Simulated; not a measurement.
An input:

Input:
```yaml
crystal:
  lattice:
    - [2.7232901194, 0.0, 0.0]
    - [-1.3616450597, 2.3584384253, 0.0]
    - [0.0, 0.0, 4.3593565559]
  atoms:
    - { symbol: Tc, position: [0.3333333333, 0.6666666667, 0.75] }
    - { symbol: Tc, position: [0.6666666667, 0.3333333333, 0.25] }
kpoints:
  mp_grid: { grid: [17, 17, 10] }
basis: { xc_grid: 2 }
hamiltonian:
  xc: pbesol
  pseudopotentials: { kind: paw }
scf:
  occupations: { method: gaussian, width: 0.1 }
relax:
  f_tol: 0.01
  max_steps: 60
  cell: { stress_tol: 0.015 }
output: { eigenvalues: true }
```

Question: How many symmetry operations and irreducible k-points will the run report?

Answer: 24 operations, 198 of 2890 k-points.

Question: With a cutoff of 500 eV, how many plane waves at Γ?

Answer: 699.

It took about 50 core-seconds (a rough figure) on shared server cores.

Space group P6_3/mmc (hcp (Mg type)). Symmetry was held in the PBEsol relaxation. The run is not spin-polarised.

Potentials: the later of the program's two PAW sets.

The program is a plane-wave DFT code.
